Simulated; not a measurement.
Formation energies in the Ga–N system, lowest calculated structure of each composition. These are r2SCAN (plane waves to 500 eV, PAW, scalar-relativistic) values and carry that method's errors. Element references, the lowest calculated here: Ga (Cmce), N (Pa-3); gases are represented by their molecular solids.

```csv
phase,x(N),space group,E_f (eV/atom),above hull (eV/atom)
Ga,0.000,Cmce,0.00,0.00
GaN,0.500,P6₃mc,-0.65,0.00
Ga2N3,0.600,R-3c,0.70,1.22
N,1.000,Pa-3,0.00,0.00
```

Ga2N3 is a hypothetical crystal, made by putting N in place of O in corundum-type Ga2O3. A lower structure may exist for it, so the energies are upper bounds and are not judged. On the hull: GaN.

At x(N) = 0.500 the tie line joins Ga and N; the lever rule gives atom fractions 0.50 and 0.50. The mixture has E_f = 0.50 × (0.00) + 0.50 × (0.00) = 0.00 eV/atom, and GaN has -0.65. So GaN → Ga + N costs 0.65 eV/atom: GaN is stable against it.

This is the hull of the energies calculated here, no anion corrections; phases that were not calculated are missing from it. Values are rounded to 0.01 eV/atom. Not shown to be the ambient phase of their composition (a lower form may be missing, and a cell relaxed within its start's symmetry can be a saddle point): Ga2N3 (R-3c). Spin states reached: non-magnetic, ferromagnetic; non-magnetic ones ran without spin or lost their moments; spin orders were not searched systematically.
